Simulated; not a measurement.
Given:

InO:
```xyz
8
Lattice="3.7257 0.0000 0.0000 -1.8629 3.2266 0.0000 0.0000 0.0000 11.1727" Properties=species:S:1:pos:R:3 pbc="T T T"
In     0.0000     2.1511     1.3906
In     1.8629     1.0755     6.9769
In     1.8629     1.0755     9.7821
In     0.0000     2.1511     4.1957
O      0.0000     2.1511     6.4498
O      1.8629     1.0755     0.8635
O      1.8629     1.0755     4.7228
O      0.0000     2.1511    10.3092
```

This is the PBE+D3(BJ)-relaxed structure.

**Question.** All from DFT-PBE+D3(BJ) with PAW potentials, unless another level is named. Give the electronic character.

**Answer.** metallic (no gap).

**Question.** Next, the formation energy from the elements (no fitted shifts)?

**Answer.** -1230 meV/atom.

**Question.** Predict the density of states at the Fermi level.

**Answer.** 0.10 states/eV per atom (mean over ±0.08 eV).

Space group P6_3/mmc. A made-up cell: these elements were put on the sites of a structure type; neither database checked (COD, Materials Project) lists it. Whether it is the stable phase at ambient conditions was not checked. The cell was relaxed with PBE+D3(BJ) under the symmetry of its start; whether a distortion lowers the energy is not shown. The references are the lowest solids computed at this level, not always the standard phases (solids in place of the gases). Scalar-relativistic: spin–orbit coupling is off unless named, which matters more the heavier the elements.

Potentials: the earlier of the program's two PAW sets.
